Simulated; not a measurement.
**F started in the widest void in β-Si3N4, 43 atoms, charge +1**

The calculation used an electronic-structure code, DFT, PBEsol, PAW, plane waves.

Command:

```sh
dft run in.yaml --threads 4 --pin off --max-ram 61750MiB --runs-dir r --events-out ev --progress --plain --backend cuda --devices 0, --max-vram 37GiB
```

The input less its lattice and atoms:

```yaml
crystal:
  symmetry: { detect: false }
kpoints:
  mp_grid: { grid: [1, 1, 1], shift: [0.25, 0.25, 0.25] }
hamiltonian:
  xc: pbesol
total_charge: 1
scf:
  occupations: { method: fermi_dirac, width: 0.01 }
relax:
  f_tol: 0.03
  max_steps: 80
  escape_saddle: false
  adjacent_minimum: "off"
output:
  forces: true
  eigenvalues: true
  populations: true
  charged_corrections: { epsilon: 8 }
  write_density: true
  write_potential: true
  elf: true
  volumetric_format: npy
```

Start:

```
Si N F
1.0
     7.62472    0.00000    0.00000
    -3.81236    6.60320    0.00000
     0.00000    0.00000    8.73130
Si N F
18 24 1
Direct
  0.17256 0.76808 0.08601
  0.16963 0.76824 0.41666
  0.17194 0.76564 0.75116
  0.22823 0.40514 0.08095
  0.22955 0.40923 0.41610
  0.23287 0.40743 0.75587
  0.59793 0.82928 0.08556
  0.59369 0.82783 0.41707
  0.59097 0.82433 0.74572
  0.82646 0.23090 0.25051
  0.82561 0.23846 0.58289
  0.82562 0.23370 0.91854
  0.76909 0.59530 0.24961
  0.76312 0.59141 0.58219
  0.76766 0.59739 0.91556
  0.40586 0.17055 0.24747
  0.40092 0.16934 0.58726
  0.40608 0.17446 0.91643
  0.33444 0.66736 0.08540
  0.33312 0.66694 0.41622
  0.33314 0.66894 0.74772
  0.66661 0.32848 0.24959
  0.66778 0.33529 0.58609
  0.66617 0.33303 0.91767
  0.32557 0.02705 0.08064
  0.33290 0.03116 0.41720
  0.32656 0.02824 0.74592
  0.97158 0.29877 0.08111
  0.97545 0.29910 0.41890
  0.97310 0.29700 0.75079
  0.69702 0.67034 0.08269
  0.69847 0.66631 0.41685
  0.70396 0.67488 0.74801
  0.66846 0.96844 0.25489
  0.66741 0.96835 0.58097
  0.67256 0.97155 0.91721
  0.03076 0.70179 0.24844
  0.02547 0.69382 0.58676
  0.02901 0.69742 0.92004
  0.29746 0.33300 0.24768
  0.29489 0.32520 0.58372
  0.30629 0.33008 0.91758
  0.07116 0.08427 0.44594
```

Steps:

```csv
step,energy less the first (eV),largest force component (eV/Å)
start,0.000,3.005
1,-0.878,1.780
2,-1.294,0.340
3,-1.329,0.163
4,-1.335,0.104
5,-1.336,0.079
6,-1.337,0.064
7,-1.344,0.167
8,-1.352,0.196
9,-1.363,0.280
10,-1.375,0.135
11,-1.381,0.043
12,-1.382,0.013
```

A structure on the way, about -1.34 eV from the start:

```xyz
43
Lattice="7.6247 0.0000 0.0000 -3.8124 6.6032 0.0000 0.0000 0.0000 8.7313" Properties=species:S:1:pos:R:3 pbc="T T T"
Si   -1.6252    5.0766    0.7378
Si   -1.6149    5.0420    3.6527
Si   -1.6270    5.0750    6.5638
Si    0.2297    2.6851    0.7268
Si    0.2352    2.5589    3.6421
Si    0.2315    2.6785    6.5577
Si    1.3686    5.4670    0.7288
Si    1.3517    5.4243    3.6441
Si    1.3652    5.4618    6.5644
Si    5.3981    1.5294    2.1730
Si    5.4089    1.5225    5.1179
Si    5.4269    1.5409    8.0097
Si    3.5777    3.9366    2.1883
Si    3.5767    3.9457    5.1083
Si    3.5790    3.9446    8.0116
Si    2.4454    1.1696    2.1606
Si    2.4447    1.1628    5.1253
Si    2.4343    1.1534    8.0093
N    -0.0132    4.4078    0.7184
N    -0.0195    4.3387    3.6576
N    -0.0182    4.3991    6.5814
N     3.8139    2.2181    2.1604
N     3.8229    2.2180    5.1378
N     3.8177    2.2184    8.0013
N     2.4032    0.2038    0.7279
N     2.5033    0.2086    3.6438
N     2.4074    0.2014    6.5607
N     6.2723    1.9668    0.7374
N     6.1934    2.0153    3.6481
N     6.2746    1.9625    6.5515
N     2.7733    4.4482    0.7332
N     2.7517    4.3918    3.6478
N     2.7694    4.4461    6.5609
N     1.3493    6.3995    2.1934
N     1.3433    6.3965    5.0945
N     1.3769    6.4173    8.0088
N    -2.4445    4.6128    2.1940
N    -2.4511    4.6208    5.1097
N    -2.4541    4.6240    8.0161
N     1.0919    2.2598    2.1607
N     1.0945    2.2527    5.1229
N     1.0471    2.1978    8.0078
F     0.2266    0.3520    3.6196
```

End:

```
Si N F
1.0
     7.62472    0.00000    0.00000
    -3.81236    6.60320    0.00000
     0.00000    0.00000    8.73130
Si N F
18 24 1
Direct
  0.17140 0.76863 0.08476
  0.17227 0.76063 0.41854
  0.17135 0.76854 0.75167
  0.23364 0.40583 0.08374
  0.20695 0.36005 0.41694
  0.23355 0.40514 0.75004
  0.59501 0.82859 0.08431
  0.58791 0.81960 0.41757
  0.59482 0.82816 0.75126
  0.82276 0.23257 0.24940
  0.82334 0.23212 0.58542
  0.82943 0.23361 0.91724
  0.76787 0.59643 0.25118
  0.76867 0.59780 0.58500
  0.76860 0.59701 0.91776
  0.40799 0.17342 0.24885
  0.40744 0.17277 0.58573
  0.40702 0.17473 0.91728
  0.33256 0.66732 0.08401
  0.32510 0.64843 0.41902
  0.33217 0.66668 0.75183
  0.66658 0.33581 0.24553
  0.66739 0.33615 0.58950
  0.66910 0.33570 0.91646
  0.33165 0.03000 0.08295
  0.34624 0.02783 0.41745
  0.33200 0.02981 0.75193
  0.97177 0.29860 0.08482
  0.96094 0.32347 0.41762
  0.97173 0.29826 0.74976
  0.70123 0.67357 0.08408
  0.69730 0.66728 0.41798
  0.70071 0.67335 0.75177
  0.66355 0.96907 0.25181
  0.66335 0.96887 0.58320
  0.66731 0.97175 0.91744
  0.02966 0.70102 0.25141
  0.02966 0.70177 0.58543
  0.02887 0.69932 0.91824
  0.31527 0.34087 0.24616
  0.31380 0.33872 0.58764
  0.30395 0.33310 0.91698
  0.05520 0.08112 0.41390
```

The calculation finished and met its thresholds.


How much energy did the relaxation gain, and which atom moved most?

1.38 eV in 12 steps, from a start with small random displacements (neighbours that lie too close to an added atom are first pushed off); atom 5 (Si) moved 0.33 Å, the median atom 0.04 Å (drift of the whole cell removed).

The run had no spin, and a state with a moment may lie lower. The one k point has no symmetry partners, which can distort the end along one axis.

Time and hardware: a run of the PBEsol relaxation behind this (43 atoms in its input) took 41 s of wall time on one NVIDIA H100 GPU, with 4 threads of AMD EPYC 7R13. The host was shared, and the program was a development build.
